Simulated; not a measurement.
## Li$_{2}$Pd: course of a relaxation

Method: DFT PBEsol, scalar-relativistic, plane waves, PAW. Settings: 420 eV cutoff, 12×12×20 k-mesh, Gaussian smearing of 0.10 eV, no spin polarisation.

What was changed: biaxial strain in the a-b plane, c and atoms relaxed: -1.5 %.

Command:

```bash
dft run input.yaml --threads 1 --pin off --max-ram 2560MiB --backend cpu --events-out ev --progress --plain --runs-dir out
```

Input:

```yaml
crystal:
  lattice:
    - [4.1376100664, 0.0, 0.0]
    - [-2.0688050332, 3.5832754284, 0.0]
    - [0.0, 0.0, 2.6860246953]
  atoms:
    - { symbol: Li, position: [0.3333333333, 0.6666666667, 0.5] }
    - { symbol: Li, position: [0.6666666667, 0.3333333333, 0.5] }
    - { symbol: Pd, position: [0.0, 0.0, 0.0] }
basis:
  ecutwfc: 420
kpoints:
  mp_grid: { grid: [12, 12, 20] }
hamiltonian:
  xc: pbesol
scf:
  occupations: { method: gaussian, width: 0.1 }
output:
  forces: true
  stress: true
  eigenvalues: true
relax:
  adjacent_minimum: "off"
  f_tol: 0.008
  max_steps: 40
  cell: { stress_tol: 0.015, fix: [a, b, gamma] }
```

F is the free energy. Steps run on the plane waves of an earlier cell, but the last one, and at times one on the way, on a freshly chosen basis, so a repeated geometry can differ a little in energy. The held parts of the cell keep their stress, so P needn't end at zero.

Steps:

```
step F − F(1) (eV) largest force component (eV/Å) V (Å³/atom) P (GPa)
   1         0.0000                           0.000       13.275     0.91
   2        -0.0001                           0.000       13.236     1.14
   3        -0.0001                           0.000       13.242     1.10
   4        -0.0001                           0.000       13.242     1.10
```

Relaxed structure:

```cif
data_structure
_symmetry_space_group_name_H-M 'P 1'
_symmetry_Int_Tables_number 1
_cell_length_a 4.1376
_cell_length_b 4.1376
_cell_length_c 2.6795
_cell_angle_alpha 90.000
_cell_angle_beta 90.000
_cell_angle_gamma 120.000
_cell_volume 39.73
loop_
_atom_site_label
_atom_site_type_symbol
_atom_site_fract_x
_atom_site_fract_y
_atom_site_fract_z
_atom_site_occupancy
Li1 Li 0.33333 0.66667 0.50000 1
Li2 Li 0.66667 0.33333 0.50000 1
Pd1 Pd 0.00000 0.00000 0.00000 1
```

It takes space group P6/mmm (No. 191, hexagonal). The conventional cell has a = 4.138 Å, b = 4.138 Å, c = 2.679 Å, α = 90.00°, β = 90.00°, γ = 120.00°. Li (site symmetry -6m2) has 5 Li at 2.39 to 2.68 Å and 6 Pd at 2.74 Å as nearest neighbours. Pd (site symmetry 6/mmm) is surrounded by 2 Pd at 2.68 Å and 12 Li at 2.74 Å.

The run converged. The run took 31 s on 1 thread of Arm Neoverse V1, on a shared host, peak memory 0.4 GiB.